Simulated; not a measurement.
Input:

Input:
```yaml
crystal:
  lattice:
    - [0.0, 4.9084318871, 5.9396039554]
    - [3.0063013172, 0.0, 5.9396039554]
    - [3.0063013172, 4.9084318871, 0.0]
  atoms:
    - { symbol: Cd, position: [0.5658157496, 0.9341842504, 0.5658157496] }
    - { symbol: Cd, position: [0.9341842504, 0.5658157496, 0.9341842504] }
    - { symbol: Cd, position: [0.6841842504, 0.3158157496, 0.6841842504] }
    - { symbol: Cd, position: [0.3158157496, 0.6841842504, 0.3158157496] }
    - { symbol: Si, position: [0.25, 0.25, 0.25] }
    - { symbol: Si, position: [0.0, 0.0, 0.0] }
    - { symbol: O, position: [0.2721529435, 0.3752881656, 0.43599327] }
    - { symbol: O, position: [0.3752881656, 0.2721529435, 0.9165656209] }
    - { symbol: O, position: [0.9165656209, 0.43599327, 0.3752881656] }
    - { symbol: O, position: [0.43599327, 0.9165656209, 0.2721529435] }
    - { symbol: O, position: [0.9778470565, 0.8747118344, 0.81400673] }
    - { symbol: O, position: [0.8747118344, 0.9778470565, 0.3334343791] }
    - { symbol: O, position: [0.3334343791, 0.81400673, 0.8747118344] }
    - { symbol: O, position: [0.81400673, 0.3334343791, 0.9778470565] }
kpoints:
  mp_grid: { grid: [6, 6, 6] }
hamiltonian:
  xc: r2scan
  pseudopotentials: { paw: { folder: ./paw }, kind: paw }
scf:
  occupations: { method: gaussian, width: 0.01 }
relax:
  f_tol: 0.01
  max_steps: 60
  cell: { stress_tol: 0.015 }
output: { eigenvalues: true }
```

Output (shortened):

```
Pseudopotential: Cd, paw, valence charge 20
Pseudopotential: Si, paw, valence charge 4
Pseudopotential: O, paw, valence charge 6
Functional definition: r2SCAN
Crystal: 14 atoms, lattice volume = 175.292 Å³
Basis set: ecut = 500 eV, 4443 PW (Γ), exchange–correlation on 240×200×180 points (64 copies of the dense FFT grid, shifted against one another)
Bands: 82, of which v1, the nominal top of the filled ones, is band 68 counted from 1 (67 counted from 0)
Symmetry: 8 space group operations
Space group: Fddd (ITA 70), of the structure as read, at distance tolerance 5.6e-5 Å
k-points: 46 of 216
SCF 1 converged in 9 iterations: F = -38907.972539 eV  dr2 = 3.92e-9
relax step   1: F+E_penalty+E_count = -38907.97253926 eV  Δ(F+E_penalty+E_count) = +0.000e0 eV  max|allowed force component| = 5.822e-3 eV/Å  Δτ_max = 0.0000 Å  P =  0.000 GPa  Ω = 175.292 Å³  (9 SCF iters, dr2 threshold 1.00e-7 eV, accepted)
Crystal: 14 atoms, lattice volume = 175.287 Å³
SCF 2 converged in 5 iterations: F = -38907.972562 eV  dr2 = 3.93e-10
relax step   2: F+E_penalty+E_count = -38907.97256185 eV  Δ(F+E_penalty+E_count) = -2.259e-5 eV  max|allowed force component| = 3.658e-3 eV/Å  Δτ_max = 0.0003 Å  P = +0.005 GPa  Ω = 175.287 Å³  energy of the carried Pulay correction = +4.001e-6 eV  (5 SCF …
Crystal: 14 atoms, lattice volume = 175.356 Å³
SCF 3 converged in 7 iterations: F = -38907.972513 eV  dr2 = 2.00e-10
relax step   3: F+E_penalty+E_count = -38907.97251283 eV  Δ(F+E_penalty+E_count) = +4.902e-5 eV  max|allowed force component| = 1.450e-3 eV/Å  Δτ_max = 0.0009 Å  P = -0.030 GPa  Ω = 175.356 Å³  energy of the carried Pulay correction = -5.667e-5 eV  (7 SCF …
Crystal: 14 atoms, lattice volume = 175.291 Å³
SCF 4 converged in 5 iterations: F = -38907.972574 eV  dr2 = 1.67e-9
relax step   4: F+E_penalty+E_count = -38907.97257441 eV  Δ(F+E_penalty+E_count) = -6.158e-5 eV  max|allowed force component| = 1.735e-3 eV/Å  Δτ_max = 0.0002 Å  P = +0.012 GPa  Ω = 175.291 Å³  energy of the carried Pulay correction = +2.651e-7 eV  (5 SCF …
Crystal: 14 atoms, lattice volume = 175.304 Å³
SCF 5 converged in 5 iterations: F = -38907.972564 eV  dr2 = 4.86e-10
relax step   5: F+E_penalty+E_count = -38907.97256449 eV  Δ(F+E_penalty+E_count) = +9.926e-6 eV  max|allowed force component| = 6.739e-4 eV/Å  Δτ_max = 0.0002 Å  P = +0.001 GPa  Ω = 175.304 Å³  energy of the carried Pulay correction = -1.129e-5 eV  (5 SCF …
Crystal: 14 atoms, lattice volume = 175.304 Å³
SCF 6 converged in 5 iterations: F = -38907.972571 eV  dr2 = 1.90e-12
relax step   6: F+E_penalty+E_count = -38907.97257076 eV  Δ(F+E_penalty+E_count) = -6.274e-6 eV  max|allowed force component| = 6.830e-4 eV/Å  Δτ_max = 0.0000 Å  P = +0.001 GPa  Ω = 175.304 Å³  stress off target by 4.70e-3 GPa  SCF on the basis re-selected at …
SCF converged after 5 iterations
Stability not checked: this state was not tested for a lower state beside it, because too few of the mixer's solves of this state at the end of the SCF gave a …
Free energy (F): -38907.972571 eV
Harris-Foulkes:  -38907.972571 eV  (|F-HF|=7.28e-12)
Internal energy: -38907.972571 eV  (E = F + TS)
E sigma→0 (E₀):  -38907.972571 eV
Fermi energy:    9.616721 eV
--- Per-component energies (eV) ---
  E_band       = -1844.273788
  E_kinetic    = 3224.700660
  E_local      = -15966.169885  (includes V_loc(G=0)·N_el)
  E_nonlocal   = 954.472963
  E_hartree    = 7157.882882
  E_xc         = -1271.768452
  E_vxc        = -1791.504853  (∫ρ·V_xc dr)
  E_paw        = -18853.195227  (= ΣΔE_a)
  E_vpaw       = -2697.545188  (= ΣTr[D̂ρ^β])
  E_aug_tail   = 0.002283  (compensation charges beyond the density's cutoff)
  E_vtau       = 116.004430  (kinetic-family band-sum trace: ∫τ·v_τ [+ j·A + Jᵃ·Aᵃ] dr)
  E_ewald      = -14151.230341
  E_core_change = -2.667454  (= ΣΔE_core)
  E_smearing   =  0.000000  (= −TS)
  E_closure    =  0.000000  (closes the sum)
  Σ components = -38907.972571   (vs F -38907.972571, Δ=0.00e0)
--- Forces (eV/Å), atoms counted from 1 ---
  atom   1  Cd     0.00000000    -0.00008625     0.00000000
  atom   2  Cd     0.00000000     0.00008625     0.00000000
  atom   3  Cd     0.00000000     0.00008625     0.00000000
  atom   4  Cd     0.00000000    -0.00008625     0.00000000
  atom   5  Si     0.00000000     0.00000000     0.00000000
  atom   6  Si     0.00000000     0.00000000     0.00000000
  atom   7  O      0.00068302     0.00000287     0.00001300
  atom   8  O     -0.00068302    -0.00000287     0.00001300
  atom   9  O      0.00068302    -0.00000287    -0.00001300
  atom  10  O     -0.00068302     0.00000287    -0.00001300
  atom  11  O     -0.00068302    -0.00000287    -0.00001300
  atom  12  O      0.00068302     0.00000287    -0.00001300
  atom  13  O     -0.00068302     0.00000287     0.00001300
  atom  14  O      0.00068302    -0.00000287     0.00001300
  max |Σ_I F_I| component: 1.30e-18 eV/Å
--- Stress (GPa, compression-positive) ---
        0.000770       0.000000       0.000000
        0.000000       0.004696       0.000000
        0.000000       0.000000      -0.003826
  P = ⅓ Tr σ = 0.0005 GPa (0.005 kbar)
--- Band table (eV; the first three rows and the last of 46) ---
  k-point 0: bands = ["-94.1770", "-94.1768", "-94.1765", "-94.1765", "-54.4237", "-54.4236", "-54.4219", "-54.4215", "-54.3796", "-54.3794", "-54.3714", "-54.3713", "-54.2786", "-54.2771", "-54.2751", "-54.2743", "-11.1187", "-10.6876", "-9.6685", "-9.6151", …
  k-point 1: bands = ["-94.1770", "-94.1768", "-94.1766", "-94.1765", "-54.4236", "-54.4236", "-54.4220", "-54.4216", "-54.3790", "-54.3789", "-54.3719", "-54.3718", "-54.2784", "-54.2771", "-54.2751", "-54.2745", "-11.0722", "-10.6998", "-9.6593", "-9.6468", …
  k-point 2: bands = ["-94.1769", "-94.1767", "-94.1766", "-94.1766", "-54.4234", "-54.4234", "-54.4222", "-54.4219", "-54.3775", "-54.3774", "-54.3734", "-54.3733", "-54.2780", "-54.2769", "-54.2755", "-54.2747", "-10.9603", "-10.7323", "-9.7284", "-9.6340", …
  k-point 45: bands = ["-94.1769", "-94.1769", "-94.1765", "-94.1765", "-54.4237", "-54.4237", "-54.4217", "-54.4217", "-54.3795", "-54.3795", "-54.3713", "-54.3713", "-54.2768", "-54.2768", "-54.2757", "-54.2757", "-10.8759", "-10.8759", "-9.5831", …
--- Relaxed structure (5 steps of the walk, 5 accepted, 1 SCFs on fresh bases) ---
  F+E_penalty+E_count = -38907.97257076 eV   max|allowed force component| = 6.830e-4 eV/Å   (the final SCF, on the basis selected at the relaxed cell)
  cell:  # Å, volume = 175.3044 Å³
    - [0.0, 4.9086797394502595, 5.93738141069664]
    - [3.007482623190159, 0.0, 5.93738141069664]
    - [3.007482623190159, 4.9086797394502595, 0.0]
  atoms:
    - { symbol: Cd, position: [0.5657121813182331, 0.9342878186817671, 0.5657121813182332] }
    - { symbol: Cd, position: [0.934287818681767, 0.5657121813182332, 0.934287818681767] }
    - { symbol: Cd, position: [0.6842878186817671, 0.3157121813182329, 0.6842878186817669] }
    - { symbol: Cd, position: [0.3157121813182331, 0.6842878186817669, 0.315712181318233] }
    - { symbol: Si, position: [0.25, 0.25, 0.25] }
    - { symbol: Si, position: [0.0, 0.0, 0.0] }
    - { symbol: O, position: [0.2723464759013204, 0.3752195917832241, 0.43581563625603126] }
    - { symbol: O, position: [0.37521959178322406, 0.27234647590132044, 0.9166182960594242] }
    - { symbol: O, position: [0.9166182960594245, 0.4358156362560315, 0.37521959178322395] }
    - { symbol: O, position: [0.4358156362560314, 0.9166182960594245, 0.27234647590132033] }
    - { symbol: O, position: [0.9776535240986798, 0.8747804082167762, 0.8141843637439685] }
    - { symbol: O, position: [0.874780408216776, 0.9776535240986799, 0.33338170394057576] }
    - { symbol: O, position: [0.33338170394057587, 0.8141843637439689, 0.8747804082167759] }
    - { symbol: O, position: [0.8141843637439687, 0.333381703940576, 0.9776535240986796] }
```

Cost: about 12 core-minutes (a rough figure) on shared cores.

The workflow started from a Materials Project entry (that database holds measured and hypothetical structures alike); the Crystallography Open Database copy checked does not list it. Whether it is the stable phase at ambient conditions was not checked. The r²SCAN relaxation kept the symmetry of its start; its stability against distortions is not shown here. Spin–orbit coupling is left out wherever it is not named.

Potentials: the earlier of the program's two PAW sets. The files were generated under PBE; for other functionals the program regenerates the frozen cores, and for LDA and PBEsol the local potential too.

The program is a plane-wave DFT code.
